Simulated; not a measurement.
**Question.** Monolayer FGe (capped honeycomb (chair)-type, P-3m1 in the vacuum cell, 4 atoms) is relaxed with plane-wave PAW PBE. What in-plane lattice and thickness result?

**Answer.** a = 4.285 Å; 4.13 Å between the outermost nuclei.

Electronic character without spin–orbit coupling: zero-gap semimetal, with the filled and empty bands touching at Γ. Work function: 7.05 eV. Gap with spin–orbit coupling: about 0.11 eV on the mesh and path. Highest zone-centre frequency: 667 cm^-1. Dynamical stability at Γ: no clearly imaginary mode.

The layer was typed in or built on a layer type; whether it exists free-standing was not checked. The PBE relaxation kept the symmetry of its start. The bands that touch at Γ are a pair held degenerate by symmetry, which spin–orbit coupling splits. As PBE without this coupling gives no gap, phonon frequencies hold no LO–TO term and depend on the k-mesh and smearing (Fermi–Dirac, 0.1 eV here). Spin–orbit coupling is left out wherever it is not named.

Potentials: the later of the program's two PAW sets.
